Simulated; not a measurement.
A starting guess for AlPd:

```
CELL_PARAMETERS angstrom
      1.54579    -4.70029     0.00000
      1.54579     4.70029     0.00000
      0.00000     0.00000     3.87962
ATOMIC_POSITIONS crystal
  Al 0.63900 0.36100 0.25000
  Pd 0.91800 0.08200 0.25000
  Al 0.36100 0.63900 0.75000
  Pd 0.08200 0.91800 0.75000
```

Question: What pressure and largest force component does PBE in a plane-wave PAW code find here?

Answer: 22.8 GPa and 2.91 eV/Å.

Question: Cell and atoms are relaxed under the start's symmetry. What changes?

Answer: The volume grows by 7.7 % and the energy changes by -259 meV/atom; space group Cmcm. Structure at the end of this first relaxation, on a coarse k-mesh:
```
CELL_PARAMETERS angstrom
      1.41706    -5.00336     0.00000
      1.41706     5.00336     0.00000
      0.00000     0.00000     4.28105
ATOMIC_POSITIONS crystal
  Al 0.65011 0.34989 0.25000
  Pd 0.90856 0.09144 0.25000
  Al 0.34989 0.65011 0.75000
  Pd 0.09144 0.90856 0.75000
```

The start of the workflow was typed in or built on a structure type; neither database checked (COD, Materials Project) lists it. Whether it is the stable phase at ambient conditions was not checked. The PBE relaxation kept the symmetry of its start; its stability against distortions is not shown here. The run is not spin-polarised.

Potentials: the earlier of the program's two PAW sets.
